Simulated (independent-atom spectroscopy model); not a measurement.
**NbCo₂: ion backscattering**

Material: NbCo₂, density 9.008 g/cm³ (from a cell in the Crystallography Open Database). Calculated for a thin film: kinematic factor at the mean atomic weight, Rutherford cross section in the laboratory frame with L'Ecuyer screening, area = atoms × cross section. Energy loss, isotope splitting and nuclear resonances are left out, resolution is ideal, and atoms about as light as the ion give no peak.

Conditions: 2 MeV ⁷Li ions, scattering angle 170°.

| energy (keV) | assignment | relative intensity | kinematic factor | cross section (b/sr) |
| --- | --- | --- | --- | --- |
| 1244 | Co | 85.7 | 0.6220 | 2.08 |
| 1481 | Nb | 100.0 | 0.7406 | 4.87 |
